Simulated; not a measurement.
Given:

TiTe2:
Space group R3m, hexagonal axes (No. 160); a = 3.7612 Å, b = 3.7612 Å, c = 21.1229 Å, α = 90.00°, β = 90.00°, γ = 120.00°

```tsv
atom	site	symmetry	x	y	z
Ti	3a	3m	0.0000	0.0000	0.0002
Te	3a	3m	0.0000	0.0000	0.7505
Te	3a	3m	0.0000	0.0000	0.5826
```
(The calculation used a cell of 3 atoms; values per cell refer to that cell.)

This is the PBE-relaxed structure.

Q: All from PBE in a plane-wave PAW code, unless another level is named. Estimate the electronic character.

A: metallic (no gap).

Q: Predict the density of states at the Fermi level.

A: 0.42 states/eV per atom (mean over ±0.08 eV).

Q: Predict the formation energy from the elements (no fitted shifts).

A: -0.60 eV/atom.

The cell is a constructed one: a structure type filled with these elements; neither database checked (COD, Materials Project) lists it. COD files the formula under space group No. 164, so this cell is another polymorph or a model. Its standing as an ambient phase is unchecked. Symmetry was held in the PBE relaxation; its stability against distortions is not shown here. No spin polarisation was allowed. A crystal of weakly bound layers computed without a dispersion correction: the cell and the soft elastic constants depend strongly on that. The references are the lowest solids computed at this level, not always the standard phases. Spin–orbit coupling is left out wherever it is not named.

Potentials: the later of the program's two PAW sets.
